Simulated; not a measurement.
As₃Ir in space group Im-3 (No. 204; Ir on 8c, As on 24g) under volume change, DFT-LDA with PAW potentials, atoms relaxed at each volume in a fixed cubic cell.

| V (Å³/atom) | E − E(relaxed) (meV/atom) | P (GPa) | gap on the k-mesh (eV) |
|---|---|---|---|
| 17.058 | 85.7 | 17.79 | 0.26 |
| 17.620 | ___ | ___ | ___ |
| 18.182 | 8.4 | 4.95 | 0.27 |
| 18.745 | 0.0 | 0.01 | 0.18 |
| 19.307 | ___ | ___ | ___ |
| 19.869 | 28.3 | -7.61 | 0.00 |
| 20.432 | 60.3 | -10.54 | 0.00 |

**Question.** Some entries are withheld; supply them.

**Answer.** 
- 19.307, E − E(relaxed) (meV/atom): 7.5
- 19.307, P (GPa): -4.15
- 19.307, gap on the k-mesh (eV): 0.06
- 17.620, E − E(relaxed) (meV/atom): 35.8
- 17.620, P (GPa): 10.82
- 17.620, gap on the k-mesh (eV): 0.26

**Question.** What does a third-order Birch–Murnaghan fit give for V₀, B₀ and B′?

**Answer.** V₀ = 18.75 Å³/atom, B₀ = 150 GPa, B′ = 4.8.

The workflow started from an entry of the Crystallography Open Database (COD). Whether it is the stable phase at ambient conditions was not checked. The cell was relaxed with LDA under the symmetry of its start; of distortions, only those at the zone centre were tested. The run is not spin-polarised. Scalar-relativistic: spin–orbit coupling is off unless named, which matters more the heavier the elements.

Potentials: the later of the program's two PAW sets.
